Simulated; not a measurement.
Input:

Input:
```yaml
crystal:
  lattice:
    - [4.2987469742, 0.0, 0.0]
    - [0.0, 4.9374717578, 0.0]
    - [0.0, 0.0, 8.5709166134]
  atoms:
    - { symbol: Te, position: [0.3630065605, 0.0282828525, 0.6016192902] }
    - { symbol: Te, position: [0.1369934395, 0.9717171475, 0.1016192902] }
    - { symbol: Te, position: [0.8630065605, 0.4717171475, 0.3983807098] }
    - { symbol: Te, position: [0.6369934395, 0.5282828525, 0.8983807098] }
    - { symbol: O, position: [0.777774975, 0.1400325601, 0.5398040712] }
    - { symbol: O, position: [0.722225025, 0.8599674399, 0.0398040712] }
    - { symbol: O, position: [0.277774975, 0.3599674399, 0.4601959288] }
    - { symbol: O, position: [0.222225025, 0.6400325601, 0.9601959288] }
    - { symbol: O, position: [0.1799930975, 0.7709766958, 0.2852465933] }
    - { symbol: O, position: [0.3200069025, 0.2290233042, 0.7852465933] }
    - { symbol: O, position: [0.6799930975, 0.7290233042, 0.7147534067] }
    - { symbol: O, position: [0.8200069025, 0.2709766958, 0.2147534067] }
kpoints:
  mp_grid: { grid: [7, 6, 4] }
basis: { xc_grid: 2 }
hamiltonian:
  xc: pbesol
  pseudopotentials: { paw: { folder: ./paw }, kind: paw }
scf:
  occupations: { method: gaussian, width: 0.01 }
relax:
  f_tol: 0.002
  max_steps: 60
  cell: { stress_tol: 0.015 }
output: { eigenvalues: true }
```

Output (shortened):

```
Pseudopotential: Te, paw, valence charge 16
Pseudopotential: O, paw, valence charge 6
Functional definition: PBEsol
Crystal: 12 atoms, lattice volume = 181.917 Å³
Basis set: ecut = 420 eV, 3519 PW (Γ), exchange–correlation on 60×72×120 points (8 copies of the dense FFT grid, shifted against one another)
Bands: 68, of which v1, the nominal top of the filled ones, is band 56 counted from 1 (55 counted from 0)
Symmetry: 4 space group operations
Space group: P212121 (ITA 19), of the structure as read, at distance tolerance 5.7e-5 Å
k-points: 48 of 168 (time reversal used)
SCF 1 converged in 10 iterations: F = -32085.359358 eV  dr2 = 1.09e-8
relax step   1: F+E_penalty+E_count = -32085.35935792 eV  Δ(F+E_penalty+E_count) = +0.000e0 eV  max|allowed force component| = 5.413e-3 eV/Å  Δτ_max = 0.0000 Å  P = -0.023 GPa  Ω = 181.917 Å³  (10 SCF iters, dr2 threshold 1.00e-7 eV, accepted)
Crystal: 12 atoms, lattice volume = 181.821 Å³
SCF 2 converged in 7 iterations: F = -32085.359618 eV  dr2 = 1.82e-10
relax step   2: F+E_penalty+E_count = -32085.35961787 eV  Δ(F+E_penalty+E_count) = -2.600e-4 eV  max|allowed force component| = 6.376e-3 eV/Å  Δτ_max = 0.0013 Å  P = +0.006 GPa  Ω = 181.821 Å³  energy of the carried Pulay correction = +2.291e-4 eV  (7 SCF …
Crystal: 12 atoms, lattice volume = 181.805 Å³
SCF 3 converged in 5 iterations: F = -32085.359668 eV  dr2 = 1.42e-9
relax step   3: F+E_penalty+E_count = -32085.35966754 eV  Δ(F+E_penalty+E_count) = -4.967e-5 eV  max|allowed force component| = 3.639e-3 eV/Å  Δτ_max = 0.0005 Å  P = +0.006 GPa  Ω = 181.805 Å³  energy of the carried Pulay correction = +2.679e-4 eV  (5 SCF …
Crystal: 12 atoms, lattice volume = 181.790 Å³
Basis set: ecut = 420 eV, 3511 PW (Γ), exchange–correlation on 60×72×120 points (8 copies of the dense FFT grid, shifted against one another)
SCF 4 converged in 7 iterations: F = -32085.359711 eV  dr2 = 1.74e-11
relax step   4: F+E_penalty+E_count = -32085.35971139 eV  Δ(F+E_penalty+E_count) = -4.385e-5 eV  max|allowed force component| = 3.138e-3 eV/Å  Δτ_max = 0.0007 Å  P = +0.002 GPa  Ω = 181.790 Å³  energy of the carried Pulay correction = +3.056e-4 eV  (7 SCF …
Crystal: 12 atoms, lattice volume = 181.772 Å³
SCF 5 converged in 7 iterations: F = -32085.359758 eV  dr2 = 5.97e-11
relax step   5: F+E_penalty+E_count = -32085.35975786 eV  Δ(F+E_penalty+E_count) = -4.646e-5 eV  max|allowed force component| = 2.107e-3 eV/Å  Δτ_max = 0.0008 Å  P = +0.013 GPa  Ω = 181.772 Å³  energy of the carried Pulay correction = +3.483e-4 eV  (7 SCF …
Crystal: 12 atoms, lattice volume = 181.761 Å³
SCF 6 converged in 6 iterations: F = -32085.359788 eV  dr2 = 7.26e-10
relax step   6: F+E_penalty+E_count = -32085.35978802 eV  Δ(F+E_penalty+E_count) = -3.016e-5 eV  max|allowed force component| = 2.009e-3 eV/Å  Δτ_max = 0.0008 Å  P = -0.009 GPa  Ω = 181.761 Å³  energy of the carried Pulay correction = +3.743e-4 eV  (6 SCF …
Crystal: 12 atoms, lattice volume = 181.746 Å³
SCF 7 converged in 5 iterations: F = -32085.359823 eV  dr2 = 8.93e-11
relax step   7: F+E_penalty+E_count = -32085.35982318 eV  Δ(F+E_penalty+E_count) = -3.516e-5 eV  max|allowed force component| = 3.391e-4 eV/Å  Δτ_max = 0.0002 Å  P = +0.002 GPa  Ω = 181.746 Å³  energy of the carried Pulay correction = +4.088e-4 eV  (5 SCF …
Crystal: 12 atoms, lattice volume = 181.746 Å³
SCF 8 converged in 8 iterations: F = -32085.359403 eV  dr2 = 1.36e-13
relax step   8: F+E_penalty+E_count = -32085.35940254 eV  Δ(F+E_penalty+E_count) = +4.206e-4 eV  max|allowed force component| = 3.390e-4 eV/Å  Δτ_max = 0.0000 Å  P = -0.002 GPa  Ω = 181.746 Å³  stress off target by 8.35e-3 GPa  SCF on the basis re-selected at …
SCF converged after 8 iterations
Free energy (F): -32085.359403 eV
Harris-Foulkes:  -32085.359403 eV  (|F-HF|=7.28e-12)
Internal energy: -32085.359403 eV  (E = F + TS)
E sigma→0 (E₀):  -32085.359403 eV
Fermi energy:    9.030437 eV
--- Per-component energies (eV) ---
  E_band       = -1141.960135
  E_kinetic    = 2038.015798
  E_local      = -9494.201847  (includes V_loc(G=0)·N_el)
  E_nonlocal   = 680.746711
  E_hartree    = 4331.508783
  E_xc         = -1055.531528
  E_vxc        = -1137.633575  (∫ρ·V_xc dr)
  E_paw        = -19608.262889  (= ΣΔE_a)
  E_vpaw       = -1891.911146  (= ΣTr[D̂ρ^β])
  E_aug_tail   = 0.006374  (compensation charges beyond the density's cutoff)
  E_ewald      = -8979.422352
  E_core_change = 1.781548  (= ΣΔE_core)
  E_smearing   =  0.000000  (= −TS)
  E_closure    =  0.000000  (closes the sum)
  Σ components = -32085.359403   (vs F -32085.359403, Δ=0.00e0)
--- Forces (eV/Å), atoms counted from 1 ---
  atom   1  Te    -0.00033900     0.00002743     0.00016688
  atom   2  Te     0.00033900    -0.00002743     0.00016688
  atom   3  Te    -0.00033900    -0.00002743    -0.00016688
  atom   4  Te     0.00033900     0.00002743    -0.00016688
  atom   5  O      0.00024896    -0.00007924    -0.00032243
  atom   6  O     -0.00024896     0.00007924    -0.00032243
  atom   7  O      0.00024896     0.00007924     0.00032243
  atom   8  O     -0.00024896    -0.00007924     0.00032243
  atom   9  O      0.00014746     0.00019412    -0.00008403
  atom  10  O     -0.00014746    -0.00019412    -0.00008403
  atom  11  O      0.00014746    -0.00019412     0.00008403
  atom  12  O     -0.00014746     0.00019412     0.00008403
  max |Σ_I F_I| component: 1.21e-17 eV/Å
--- Stress (GPa, compression-positive) ---
       -0.001837       0.000000       0.000000
        0.000000       0.004872       0.000000
        0.000000       0.000000      -0.008349
  P = ⅓ Tr σ = -0.0018 GPa (-0.018 kbar)
--- Band table (eV; the first three rows and the last of 48) ---
  k-point 0: bands = ["-29.7320", "-29.7264", "-29.7161", "-29.7075", "-29.7019", "-29.7005", "-29.6942", "-29.6941", "-29.6338", "-29.6326", "-29.6319", "-29.6309", "-29.5902", "-29.5873", "-29.5868", "-29.5846", "-29.5326", "-29.5302", "-29.5278", …
  k-point 1: bands = ["-29.7314", "-29.7276", "-29.7145", "-29.7086", "-29.7015", "-29.7006", "-29.6942", "-29.6942", "-29.6336", "-29.6323", "-29.6322", "-29.6311", "-29.5900", "-29.5882", "-29.5860", "-29.5847", "-29.5324", "-29.5307", "-29.5273", …
  k-point 2: bands = ["-29.7298", "-29.7298", "-29.7114", "-29.7114", "-29.7009", "-29.7009", "-29.6942", "-29.6942", "-29.6329", "-29.6329", "-29.6317", "-29.6317", "-29.5892", "-29.5892", "-29.5852", "-29.5852", "-29.5317", "-29.5317", "-29.5267", …
  k-point 47: bands = ["-29.7228", "-29.7228", "-29.7189", "-29.7189", "-29.6965", "-29.6965", "-29.6951", "-29.6951", "-29.6319", "-29.6319", "-29.6315", "-29.6315", "-29.5869", "-29.5869", "-29.5868", "-29.5868", "-29.5295", "-29.5295", "-29.5294", …
--- Relaxed structure (7 steps of the walk, 7 accepted, 1 SCFs on fresh bases) ---
  F+E_penalty+E_count = -32085.35940254 eV   max|allowed force component| = 3.390e-4 eV/Å   (the final SCF, on the basis selected at the relaxed cell)
  cell:  # Å, volume = 181.7464 Å³
    - [4.295176052242608, 0.0, 0.0]
    - [0.0, 4.940365886379477, 0.0]
    - [0.0, 0.0, 8.564968609210402]
  atoms:
    - { symbol: Te, position: [0.3627827720812514, 0.028277308653199166, 0.6015857663626459] }
    - { symbol: Te, position: [0.13721722791874855, 0.9717226913468011, 0.10158576636264588] }
    - { symbol: Te, position: [0.8627827720812515, 0.47172269134680095, 0.3984142336373542] }
    - { symbol: Te, position: [0.6372172279187486, 0.5282773086531992, 0.8984142336373541] }
    - { symbol: O, position: [0.7780132549468738, 0.1404633081708088, 0.5400566176462158] }
    - { symbol: O, position: [0.7219867450531263, 0.8595366918291916, 0.04005661764621567] }
    - { symbol: O, position: [0.2780132549468738, 0.3595366918291913, 0.4599433823537843] }
    - { symbol: O, position: [0.22198674505312618, 0.640463308170809, 0.9599433823537843] }
    - { symbol: O, position: [0.180552059443718, 0.770985222240373, 0.28528033331820885] }
    - { symbol: O, position: [0.3194479405562821, 0.22901477775962722, 0.7852803333182088] }
    - { symbol: O, position: [0.6805520594437181, 0.7290147777596273, 0.7147196666817911] }
    - { symbol: O, position: [0.819447940556282, 0.27098522224037286, 0.21471966668179115] }
```

Cost: roughly 4 core-minutes on shared cores.

Space group P2_12_12_1. The workflow started from a Materials Project entry (that database holds measured and hypothetical structures alike); the Crystallography Open Database files this formula in space group No. 19, but the cells were not matched. Whether it is the stable phase at ambient conditions was not checked. The PBEsol relaxation kept the symmetry of its start; whether a distortion lowers the energy is not shown. Spin–orbit coupling is left out wherever it is not named.

Potentials: the earlier of the program's two PAW sets. The files were generated under PBE; for other functionals the program regenerates the frozen cores, and for LDA and PBEsol the local potential too.

The program is a plane-wave DFT code.
